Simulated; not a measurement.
CsH₄ and its competing phases

Theory: DFT PBE, scalar-relativistic, plane waves, PAW. Settings: cutoff 420 eV, Γ-centred meshes spaced at most about 0.3 Å⁻¹, and about 0.25 Å⁻¹ or finer for metals (2π included), Gaussian smearing. No spin polarisation.

Energies over the elements count from the elements' standard structures at the same level (H₂ as a molecule), with no fitted energy shifts.

Temperature and zero-point effects are left out. With hydrogen, zero-point motion can shift formation energies by some tens of meV/atom.

The competitors are the elements and 1 reference phase of this chemical system (from databases or known types: CsH), relaxed at the same level; other known phases may be missing.

The candidate was reached from: In4Pb type (C2/m).

```xyz
5
Lattice="5.1462 -2.3840 0.0000 5.1462 2.3840 0.0000 -2.3237 0.0000 4.4897" Properties=species:S:1:pos:R:3 pbc="T T T"
Cs    0.0000    0.0000    0.0000
H     1.3426    0.0000    2.8839
H     5.9616    0.0000    2.0309
H     2.0072    0.0000    2.4588
H     6.6262    0.0000    1.6058
```

The lowest competing mixture at this composition:

| phase | space group | source | share of atoms | ΔE_f (eV/atom) |
| --- | --- | --- | --- | --- |
| H₂ gas | - | element | 0.6000 | 0.000 |
| CsH | Fm-3m (No. 225) | textbook type | 0.4000 | -0.161 |

Q: What are the hull's energy here, the candidate's formation energy and its margin?

A: The hull lies at -0.064 eV/atom, the weighted sum of the last column. The candidate has 0.022 eV/atom, which is 86 meV/atom above it (87 meV/atom from unrounded values). The candidate matches no cell in the subsets of the Crystallography Open Database and the Materials Project at hand. At finite temperature the entropy of the gas favours decomposition further. Checks: no imaginary mode at Γ (other wave vectors untested). 
